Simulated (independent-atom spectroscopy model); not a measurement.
X-ray reflectivity of Nb / SrTiO₃

Simulated: specular X-ray reflectivity by Parratt recursion with Névot-Croce roughness and Henke factors; no beam divergence or background; θ is the grazing angle of incidence, not 2θ. Photon energy 8047.8 eV; layers from the top.

```
 layer  density (g/cm³)  thickness (nm)  roughness of its top (nm)
    Nb                8            2.48                       0.13
SrTiO₃             5.12       substrate                       0.17
```

```
θ (°)  log₁₀ R
  0.1    -0.02
 0.15    -0.02
  0.2    -0.04
 0.25    -0.06
  0.3    -0.12
 0.35    -0.68
  0.4    -1.01
 0.45    -1.23
  0.5    -1.41
 0.55    -1.56
  0.6    -1.70
 0.65    -1.82
  0.7    -1.93
 0.75    -2.04
  0.8    -2.15
 0.85    -2.25
  0.9    -2.35
 0.95    -2.45
    1    -2.55
 1.05    -2.65
  1.1    -2.75
 1.15    -2.85
  1.2    -2.96
 1.25    -3.06
  1.3    -3.17
 1.35    -3.28
  1.4    -3.40
 1.45    -3.51
  1.5    -3.63
 1.55    -3.75
  1.6    -3.86
 1.65    -3.98
  1.7    -4.08
 1.75    -4.17
  1.8    -4.25
 1.85    -4.30
  1.9    -4.33
 1.95    -4.34
    2    -4.34
 2.05    -4.34
  2.1    -4.33
 2.15    -4.32
  2.2    -4.31
 2.25    -4.30
  2.3    -4.30
 2.35    -4.30
  2.4    -4.31
 2.45    -4.32
  2.5    -4.34
 2.55    -4.36
  2.6    -4.39
 2.65    -4.42
  2.7    -4.45
 2.75    -4.49
  2.8    -4.53
 2.85    -4.58
  2.9    -4.63
 2.95    -4.69
    3    -4.75
 3.05    -4.81
```

The reflectivity stays below one half from 0.35° on. Away from its ends the grid shows 1 minimum deeper than 0.02 in log₁₀ R, and log₁₀ R is -4.8 at 3.05°.
